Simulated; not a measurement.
MoSe$_{2}$:
```cif
data_Mo2Se4
_chemical_formula_sum 'Mo2 Se4'
_space_group_name_H-M_alt 'P63/mmc'
_space_group_IT_number 194
_space_group_name_Hall '-P 6c 2c'
_cell_length_a 3.30775
_cell_length_b 3.30775
_cell_length_c 13.16815
_cell_angle_alpha 90.000
_cell_angle_beta 90.000
_cell_angle_gamma 120.000
loop_
_atom_site_label
_atom_site_type_symbol
_atom_site_symmetry_multiplicity
_atom_site_Wyckoff_symbol
_atom_site_fract_x
_atom_site_fract_y
_atom_site_fract_z
_atom_site_occupancy
Mo1 Mo 2 c 0.33333 0.66667 0.25000 1
Se1 Se 4 f 0.66667 0.33333 0.12429 1
```

Relaxed with r²SCAN+D4.

Give the optical modes at the zone centre with their infrared and Raman activity from DFPT, plane-wave PAW r²SCAN+D4.

Transverse frequencies, without the LO–TO term; a row sums one degenerate level.

| ω (cm⁻¹) | degeneracy | IR ((D/Å)²/amu) | Raman (Å⁴/amu) | activity | symmetry |
|---|---|---|---|---|---|
| 23 | 2 | 0.00 | 2.0 | Raman | E2g |
| 41 | 1 | 0.00 | 0 | silent | B1g |
| 168 | 2 | 0.00 | 0 | silent | E2u |
| 170 | 2 | 0.00 | 3.3 | Raman | E1g |
| 244 | 1 | 0.00 | 0 | silent | B2u |
| 248 | 1 | 0.00 | 1100 | Raman | A1g |
| 287 | 2 | 0.00 | 420 | Raman | E2g |
| 287 | 2 | 4.04 | 0 | IR | E1u |
| 353 | 1 | 0.44 | 0 | IR | A2u |
| 355 | 1 | 0.00 | 0 | silent | B1g |

How high does the top mode go among those that the LO–TO term moves?

291 cm⁻¹ for q along x, 291 cm⁻¹ for q along y, 355 cm⁻¹ for q along z.

Space group P6_3/mmc. The cell was relaxed with r²SCAN+D4 under the symmetry of its start; of distortions, only those at the zone centre were tested. No spin polarisation was allowed.

Potentials: the later of the program's two PAW sets.
